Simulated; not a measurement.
**Question.** VO₂ (rutile, P4_2/mnm) is relaxed with plane-wave PAW r²SCAN. What lattice parameters of the conventional cell result?

**Answer.** a = 4.540 Å, c = 2.830 Å.

These are the values of the symmetrised cell.

**Question.** Give the free coordinates with the occupied sites.

**Answer.** In one choice of origin and axes:

```json
[
 {"atom": "V", "site": "2a", "symmetry": "m.mm", "x": "0.0000", "y": "0.0000", "z": "0.0000"},
 {"atom": "O", "site": "4f", "symmetry": "m.2m", "x": "0.3002", "y": "0.3002", "z": "0.0000"}
]
```

**Question.** Is it a metal or does it have a gap at this level?

**Answer.** No gap at this level.

This is a known high-temperature phase of the composition, computed here at zero pressure and temperature. The r²SCAN relaxation kept the symmetry of its start; whether a distortion lowers the energy is not shown. The final state is ferromagnetic, chosen from 5 collinear starts compared on coarse meshes (ties went to the first, and starts can fall back to one state), not a proven ground state. Other orbital occupations within this spin state were not tried. No Hubbard U is applied. The compound may be a true metal, but semilocal functionals without U, or a wrong spin order, can also close a gap.

Potentials: the later of the program's two PAW sets.
